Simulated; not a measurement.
## Is this Mg2S stable against decomposition?

Computed with DFT PBE, scalar-relativistic, plane waves, PAW. All cells share a 420 eV cutoff and Γ-centred k meshes spaced about 0.3 Å⁻¹ or finer (0.25 for metals, 2π included). No spin polarisation.

Energies over the elements count from the elements' standard structures at the same level, with no fitted energy shifts.

These are static total energies at zero pressure. The reference form of S is held partly by dispersion forces, which this level lacks.

The competitors are the elements and 3 reference phases of this chemical system (from databases or known types: MgS, MgS2, MgS3), relaxed at the same level; other known phases may be missing.

The candidate was reached from: a cell proposed by chemical analogy.

```yaml
crystal:
  lattice:
    - [3.62133, 0.00000, 0.00000]
    - [-1.81067, 3.13616, 0.00000]
    - [0.00000, 0.00000, 11.10488]
  atoms:
    - { symbol: Mg, position: [0.00000, 0.00000, 0.00000] }
    - { symbol: Mg, position: [0.66667, 0.33333, 0.27569] }
    - { symbol: Mg, position: [0.33333, 0.66667, 0.72431] }
    - { symbol: Mg, position: [0.00000, 0.00000, 0.50000] }
    - { symbol: S, position: [0.66667, 0.33333, 0.86218] }
    - { symbol: S, position: [0.33333, 0.66667, 0.13782] }
```

Question: Where does it stand against these competitors?

Answer: Not stable. Its formation energy is -0.842 eV/atom. The lowest competing mixture at this composition is this:

```
phase      space group         source  share of atoms  ΔE_f (eV/atom)
   Mg                -        element          0.3333         -0.0019
  MgS  Fm-3m (No. 225)  textbook type          0.6667          -1.444
```

The lowest database cell of Mg (-0.0019) lies slightly below the reference, hence the non-zero entry.

The mixture lies at -0.963 eV/atom, and the candidate lies 121 meV/atom above it (122 meV/atom from unrounded values). The candidate matches no cell in the subsets of the Crystallography Open Database and the Materials Project at hand. It is metastable at best. Phonons aren't part of this comparison.
